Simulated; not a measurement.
Mo:
```yaml
crystal:
  lattice:
    - [4.06703, 0.00000, 0.00000]
    - [-2.03351, 3.52215, 0.00000]
    - [0.00000, 0.00000, 26.00000]
  atoms:
    - { symbol: Mo, position: [0.33333, 0.66667, 0.50000] }
    - { symbol: Mo, position: [0.66667, 0.33333, 0.50000] }
```
The run is spin-polarised; directions of the spins, atom by atom: ↑ ↓.
Free-standing layer in the xy plane with vacuum along z and no interaction between images.

Relaxed with r²SCAN+D4.

All from the unnamed program at the r²SCAN+D4 level (PAW), unless another level is named. Give the electron affinity (Kohn–Sham).

4.50 eV.

Predict the ionisation potential (Kohn–Sham).

4.93 eV.

Predict the electron effective mass, in the valley at K.

0.69 mₑ.

Space group P6/mmm (flat honeycomb-type). The layer was typed in or built on a layer type; whether it exists free-standing was not checked. It is flat by the symmetry kept. The cell was relaxed with r²SCAN+D4 under the symmetry of its start, as lowered by the spin order; whether a distortion lowers the energy is not shown. Spin order of the final state: antiferromagnetic, not a proven ground state. In a slightly smaller cell, a ferromagnetic start lost its moments and ended higher in energy than this order. Other orbital occupations within this spin state were not tried. Point labels and valley counts follow the cell and symmetry of the run, lower than the named group. Scalar-relativistic: spin–orbit coupling is off unless named, which matters more the heavier the elements.

Potentials: the later of the program's two PAW sets.

Edges and masses are those of Kohn–Sham bands, whose gap is no quasiparticle gap.
